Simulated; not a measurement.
CaAs$_{2}$Ru$_{2}$:
```xyz
5
Lattice="-2.0895 2.0895 5.1817 2.0895 -2.0895 5.1817 2.0895 2.0895 -5.1817" Properties=species:S:1:pos:R:3 pbc="T T T"
Ca     0.0000     0.0000     0.0000
As     0.0000     0.0000     3.7966
As     0.0000     0.0000     6.5669
Ru     2.0895     0.0000     2.5909
Ru     0.0000     2.0895     2.5909
```

Relaxed with r²SCAN. Special points in fractions of this cell's reciprocal vectors: Γ (0.000, 0.000, 0.000); X (0.000, 0.000, 0.500); P (0.250, 0.250, 0.250); N (0.000, 0.500, 0.000); M (0.500, 0.500, -0.500); S (0.291, 0.709, -0.291); S0 (-0.291, 0.291, 0.291); R (-0.081, 0.081, 0.500); G (0.500, 0.500, -0.081).

**Question.** List the band energies nearest the Fermi level at these points for the unnamed program at the r²SCAN level (PAW).

**Answer.** In eV from the Fermi level; about four levels below and three above (degenerate sets whole), none deeper than 8.9 eV; points with the same levels are listed once.

```
k                    below                above
-  -----------------------  -------------------
Γ  -1.24 -0.56 -0.38 -0.38  1.00 1.06 2.39 2.39
X  -1.38 -0.96 -0.92 -0.81       0.58 1.14 1.42
P  -1.11 -1.11 -0.94 -0.93       0.56 1.31 1.31
N  -2.23 -2.20 -1.52 -0.75       0.96 2.00 2.02
M  -2.04 -0.55 -0.24 -0.24       0.49 1.06 1.37
S  -2.36 -1.99 -1.90 -1.82       0.38 0.83 1.01
R  -1.44 -1.05 -0.98 -0.10       0.52 1.15 1.63
```

Space group I4/mmm. The workflow started from a Materials Project entry (that database holds measured and hypothetical structures alike); the Crystallography Open Database copy checked does not list it. Whether it is the stable phase at ambient conditions was not checked. The r²SCAN relaxation kept the symmetry of its start; whether a distortion lowers the energy is not shown. No spin polarisation was allowed. Scalar-relativistic: spin–orbit coupling is off unless named, which matters more the heavier the elements.

Potentials: the later of the program's two PAW sets.
